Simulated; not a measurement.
FeSi2 and its competing phases

All numbers below come from an electronic-structure code, DFT PBE, scalar-relativistic, plane waves, PAW. All cells share a 420 eV cutoff and Γ-centred k meshes spaced at most about 0.3 Å⁻¹ (about 0.25 or finer for metals, 2π included). Spin is collinear in cells that carry moments; the others ran without spin or lost their moments.

Formation energies are uncorrected and refer to the elements' standard structures at the same level.

Temperature and zero-point effects are left out. Another magnetic order may lie lower.

The competitors are the elements and 5 reference phases of this chemical system (from databases or known types: Fe2Si, Fe3Si, Fe5Si3, FeSi, FeSi2), relaxed at the same level; other known phases may be missing.

The candidate was reached from: random cell.

```cif
data_structure
_symmetry_space_group_name_H-M 'P 1'
_symmetry_Int_Tables_number 1
_cell_length_a 2.5592
_cell_length_b 2.5592
_cell_length_c 7.4512
_cell_angle_alpha 90.000
_cell_angle_beta 90.000
_cell_angle_gamma 120.000
_cell_volume 42.26
loop_
_atom_site_label
_atom_site_type_symbol
_atom_site_fract_x
_atom_site_fract_y
_atom_site_fract_z
_atom_site_occupancy
Si1 Si 0.00000 0.00000 0.67521 1
Si2 Si 0.00000 0.00000 0.32479 1
Fe1 Fe 0.00000 0.00000 0.00000 1
```

Problem. Is it stable, and against what?

Solution. Not the lowest form: another structure of the same formula lies lower. Its formation energy is 0.467 eV/atom. The lowest competing phase at this composition is this:

```tsv
phase	space group	source	share of atoms	ΔE_f (eV/atom)
FeSi2	Cmce (No. 64)	Materials Project	1.0000	-0.444
```

The candidate lies 0.91 eV/atom above this phase. The candidate matches no cell in the subsets of the Crystallography Open Database and the Materials Project at hand. The margin is far too high for a likely synthesis. It carries parallel moments up to 2.2 μB.
